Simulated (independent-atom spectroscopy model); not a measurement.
**X-ray reflectivity of SiO₂ / SrTiO₃**

Calculated: specular X-ray reflectivity by Parratt recursion with Névot-Croce roughness and Henke factors; no beam divergence or background; θ is the grazing angle of incidence, not 2θ. Photon energy 8047.8 eV; layers from the top.

```tsv
layer	density (g/cm³)	thickness (nm)	roughness of its top (nm)
SiO₂	1.9	54.8	0.14
SrTiO₃	5.12	substrate	0.95
```

(θ (°), log₁₀ R): (0.070, 0.00), (0.090, -0.01), (0.110, -0.01), (0.130, -0.01), (0.150, -0.01), (0.170, -0.02), (0.190, -0.03), (0.210, -0.35), (0.230, -0.10), (0.250, -0.29), (0.270, -0.12), (0.290, -0.27), (0.310, -0.27), (0.330, -0.74), (0.350, -1.50), (0.370, -1.18), (0.390, -1.33), (0.410, -2.22), (0.430, -1.91), (0.450, -1.66), (0.470, -2.07), (0.490, -3.10), (0.510, -2.13), (0.530, -2.08), (0.550, -2.77), (0.570, -3.09), (0.590, -2.38), (0.610, -2.47), (0.630, -3.47), (0.650, -3.14), (0.670, -2.63), (0.690, -2.83), (0.710, -4.25), (0.730, -3.25), (0.750, -2.87), (0.770, -3.15), (0.790, -5.16), (0.810, -3.40), (0.830, -3.11), (0.850, -3.45)

The reflectivity stays below one half from 0.33° on. Away from its ends the grid shows 9 minima deeper than 0.02 in log₁₀ R, and log₁₀ R is -3.4 at 0.85°.
